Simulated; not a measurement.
Here is the system:

CaCu2S2:
```cif
data_CaCu2S2
_chemical_formula_sum 'Cu2 Ca1 S2'
_space_group_name_H-M_alt 'P 1'
_space_group_IT_number 1
_cell_length_a 3.89441
_cell_length_b 3.89441
_cell_length_c 6.50627
_cell_angle_alpha 90.000
_cell_angle_beta 90.000
_cell_angle_gamma 120.000
loop_
_space_group_symop_operation_xyz
  'x, y, z'
loop_
_atom_site_label
_atom_site_type_symbol
_atom_site_fract_x
_atom_site_fract_y
_atom_site_fract_z
_atom_site_occupancy
Cu1 Cu 0.33333 0.66667 0.37437 1
Cu2 Cu 0.66667 0.33333 0.62563 1
Ca1 Ca 0.00000 0.00000 0.00000 1
S1 S 0.33333 0.66667 0.74116 1
S2 S 0.66667 0.33333 0.25884 1
```

This is the r²SCAN-relaxed structure.

Question: All from the unnamed program at the r²SCAN level (PAW), unless another level is named. Give the Bader charges.

Answer: Cu +0.47, Ca +1.47, S -1.20 e.

Space group P-3m1. The workflow started from an entry of the Crystallography Open Database (COD, 293 K). Its standing as an ambient phase is unchecked. Symmetry was held in the r²SCAN relaxation; its stability against distortions is not shown here. No spin polarisation was allowed.

Potentials: the later of the program's two PAW sets.
